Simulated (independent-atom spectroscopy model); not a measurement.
**Nd₅Mg: X-ray fluorescence**

Material: Nd₅Mg, density 6.242 g/cm³ (from a DFT-relaxed cell). Calculated with the Sherman equation for a thick sample under monochromatic light: primary fluorescence only, ideal detector. Only a fixed set of main lines is modelled (Kα, Kβ; from Sc Lℓ, Lη, Lα, Lβ1-4,6,15, Lγ1-3; from Gd Mα and Mβ, which are rough), and Siegbahn partners within 80 eV are merged at their weighted mean. Lines under 1 keV or 0.3 % are left out.

Conditions: 20.216 keV photons, incidence 45°, take-off 45° from the surface.

| energy (keV) | assignment | relative intensity | depth (μm) |
| --- | --- | --- | --- |
| 4.633 | Nd Lℓ | 3.0 | 2.8 |
| 5.146 | Nd Lη | 1.6 | 3.6 |
| 5.228 | Nd Lα1,2 | 100.0 | 3.7 |
| 5.722 | Nd Lβ1 | 72.8 | 4.6 |
| 5.723 | Nd Lβ4 | 15.7 | 4.6 |
| 5.829 | Nd Lβ3 | 24.4 | 4.7 |
| 5.893 | Nd Lβ6 | 1.2 | 4.9 |
| 6.090 | Nd Lβ2,15 | 23.0 | 5.2 |
| 6.604 | Nd Lγ1 | 6.9 | 2.6 |
| 6.894 | Nd Lγ2,3 | 4.3 | 2.1 |

The depth is the 1/e sampling depth of each line in this geometry.

No peak is listed for Mg: its lines are not excited, lie outside the range or fall under the cut.
